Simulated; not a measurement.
AlN:
```
AlN
1.0
    0.00000     2.01522     2.01522
    2.01522     0.00000     2.01522
    2.01522     2.01522     0.00000
Al N
1 1
Cartesian
  2.01522   2.01522   2.01522
  0.00000   0.00000   0.00000
```

Relaxed with HSE06. Special points in fractions of this cell's reciprocal vectors: Γ (0.000, 0.000, 0.000); X (0.500, 0.000, 0.500); U (0.625, 0.250, 0.625); K (0.375, 0.375, 0.750); L (0.500, 0.500, 0.500); W (0.500, 0.250, 0.750).

### Question
List the band energies nearest the valence-band maximum at these points for DFT-HSE06 with PAW potentials.

### Answer
In eV from the valence-band maximum; about four levels below and three above (degenerate sets whole), none deeper than 8.9 eV; … stands for higher levels left out; points with the same levels are listed once.

```tsv
k	below	above
Γ	0.00 0.00 0.00	7.35 …
X	-8.07 -3.07 -3.07	6.14 6.52 …
U	-7.12 -5.91 -2.53	7.35 10.95 …
L	-1.20 -1.20	7.61 …
W	-6.22 -6.22 -4.20	9.86 …
```

Space group Fm-3m (rock salt). This is a known high-pressure phase of the composition, computed here at zero pressure and temperature. The cell was relaxed with HSE06 under the symmetry of its start; whether a distortion lowers the energy is not shown. The volume moved by -34 % from the start of the relaxation. The hybrid was solved on a coarse mesh, the path and, where they were found, the r²SCAN edge points; its band edges are the extreme levels among these.

Potentials: the later of the program's two PAW sets.
